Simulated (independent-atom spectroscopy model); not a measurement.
**Simulated characterisation of Na₂MgCl₄**

Density 2.281 g/cm³ (from a DFT-relaxed cell); formula mass 212 g/mol; mass fractions Na 21.7 %, Mg 11.5 %, Cl 66.9 %.

**Photoelectron survey.** Simulated survey. Each area is atoms × Dirac-Hartree-Slater cross section × dipole angular factor (unpolarised light) × TPP-2M mean free path, with flat transmission and tabulated elemental binding energies, so there are no chemical shifts. The TPP-2M gap parameter is set to 0, which shortens the paths if the solid is an insulator. Listed are full shells bound by more than 14 eV, with kinetic energy above 150 eV and area above 1 % of the strongest (a doublet is listed only if both partners pass the cuts on binding and kinetic energy, and then whole if its stronger partner passes 1 %); Auger lines and the 2s levels of N, O and F are left out, and shallow levels are bands in real solids.

Conditions: photon energy 1486.7 eV, 54.7° between source and analyser.

Peaks as binding energy (eV) (assignment, relative intensity): 18.0 (Cl 3s, 11.0), 30.5 (Na 2p, 5.8), 49.3 (Mg 2p, 4.9), 63.5 (Na 2s, 12.4), 88.6 (Mg 2s, 8.3), 200.0 (Cl 2p3/2, 80.9), 202.0 (Cl 2p1/2, 41.4), 270.0 (Cl 2s, 88.1), 1070.8 (Na 1s, 100.0), 1303.0 (Mg 1s, 38.5).

**Electron mean free paths.** Calculated: TPP-2M for λ, Dirac partial waves of free atoms for elastic scattering, and the effective attenuation length L = λ(1 − 0.738 ω), ω being the single-scattering albedo. The TPP-2M gap parameter is set to 0, which shortens the paths if the solid is an insulator. Both formulas are extrapolated above 2 keV.

TPP-2M valence count per formula unit: 32; free-electron plasmon energy 16.9 eV.

```
energy (eV)  inelastic λ (nm)  elastic (nm)  transport (nm)  albedo  attenuation length (nm)
        200             0.758         0.707            1.87   0.288                    0.597
        279             0.936         0.854            2.76   0.253                    0.761
       1000              2.38          1.86            15.5   0.133                     2.14
       1400              3.10          2.34            25.7   0.108                     2.85
       2000              4.13          3.02            44.5   0.085                     3.87
       3000              5.76          4.09            85.1   0.063                     5.49
       7530              12.5          8.67             400   0.030                     12.2
      10000              15.9          11.0             650   0.024                     15.7
```

**X-ray optical constants.** Calculated from Henke scattering factors for independent atoms, n = 1 − δ + iβ; rough below about 100 eV and near edges. The attenuation length counts photoabsorption alone, and no critical angle is given where β exceeds 0.3 δ.

```csv
hν (eV),δ,β,attenuation length (μm),critical angle (°)
91.84,1.844e-02,1.541e-02,0.0697,–
136,1.028e-02,6.002e-03,0.121,–
526,1.522e-03,4.592e-04,0.408,–
1486.7,1.945e-04,2.848e-05,2.33,1.13
2984.3,4.693e-05,9.032e-06,3.66,0.555
4300,2.498e-05,2.397e-06,9.57,0.405
4510.8,2.276e-05,2.006e-06,10.9,0.387
9251.7,5.407e-06,1.293e-07,82.5,0.188
17479.3,1.501e-06,1.060e-08,533,0.0993
18100,1.399e-06,9.222e-09,591,0.0958
22162.9,9.313e-07,4.091e-09,1090,0.0782
```

The total electron density is 0.660 per Å³.

**Photon attenuation.** Computed as the mass-weighted sum of elemental attenuation coefficients from the Elam tables.

```csv
hν (keV),μ/ρ (cm²/g),half-value layer (mm),photo (%),coherent (%),incoherent (%)
10,44.07,0.0690,98.3,1.5,0.2
15,13.68,0.222,96.3,2.8,0.9
17.48,8.770,0.346,95.0,3.5,1.5
30,1.885,1.61,85.2,7.2,7.6
39.6,0.9107,3.34,74.3,9.6,16.1
40,0.8884,3.42,73.8,9.6,16.6
50,0.5320,5.71,61.2,11.1,27.7
82.7,0.2321,13.1,28.5,10.4,61.2
120,0.1651,18.4,12.2,7.3,80.5
140.5,0.1493,20.4,8.2,6.0,85.8
```
